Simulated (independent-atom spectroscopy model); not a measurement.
**Ion backscattering of NaAs₄IO₆**

Material: NaAs₄IO₆, density 3.962 g/cm³ (from a DFT-relaxed cell). Simulated ion backscattering from a thin film (Rutherford cross sections with L'Ecuyer screening, mean atomic weights, no energy loss or resonances); ideal resolution, and atoms about as light as the ion give no peak.

Conditions: 1.5 MeV ⁴He ions, scattering angle 170°.

| energy (keV) | assignment | relative intensity | kinematic factor | cross section (b/sr) |
| --- | --- | --- | --- | --- |
| 544 | O | 7.9 | 0.3625 | 0.132 |
| 746 | Na | 2.6 | 0.4974 | 0.266 |
| 1213 | As | 100.0 | 0.8087 | 2.51 |
| 1323 | I | 64.3 | 0.8823 | 6.47 |

Task: How do the shares of the listed intensity compare with the atomic fractions?

Result: As: 57.2 % of the intensity, 33.3 % of the atoms; I: 36.8 % of the intensity, 8.3 % of the atoms; O: 4.5 % of the intensity, 50.0 % of the atoms; Na: 1.5 % of the intensity, 8.3 % of the atoms. The Rutherford cross section grows roughly as Z².
